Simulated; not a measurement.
FeP₄ (C222_1), relaxed with LDA (plane waves, PAW): a = 4.9366 Å, b = 10.0495 Å, c = 5.4366 Å, α = β = γ = 90.00°.

- gap (eV) = 0.82
- ΔH_f (eV/atom) = -0.54
- B₀ by P(V) fit (GPa) = 164
- electron conductivity mass (mₑ) = 0.58

Problem. The same phase is relaxed and computed with PBE in the same code. What are the cell and these values now?

Solution. a = 5.011 Å, b = 10.240 Å, c = 5.537 Å, α = β = γ = 90.00°.

gap (eV): 0.81
ΔH_f (eV/atom): -0.40
B₀ by P(V) fit (GPa): 140
electron conductivity mass (mₑ): 0.57

Standing as an ambient phase not checked: FeP4, C222_1 (Fe on 4b, P on 8c, P on 8c). All cells were relaxed under the symmetry of their starts (and spin orders); stability against distortions was not tested throughout. Rows with no word on spin ran without spin polarisation.

Potentials: the later of the program's two PAW sets.

The program is a plane-wave DFT code.

Formation energies count from the lowest solids of the elements computed at the same level, not from gases.
